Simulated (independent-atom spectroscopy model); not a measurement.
Simulated ion backscattering from a thin film (Rutherford cross sections with L'Ecuyer screening, mean atomic weights, no energy loss or resonances); ideal resolution, and atoms about as light as the ion give no peak. Conditions: 3 MeV ⁷Li ions, scattering angle 150°.

Q: Which composition gives this spectrum?

```
energy (keV)  relative intensity
        1872                47.3
        2544               100.0
```

In this model the signal per atom, relative to the largest, is 0.158 for the peak at 1872, 1.00 for the peak at 2544.

A. TbFe₂
B. Tb₆Fe₂₃
C. Tb₂Fe₁₇
D. TbFe₃

A: D. Assignments: 1872 Fe, 2544 Tb. Intensity over signal per atom gives Fe 47.3/0.158 ≈ 300, Tb 100.0/1.00 ≈ 100, in the ratio 3 : 1.
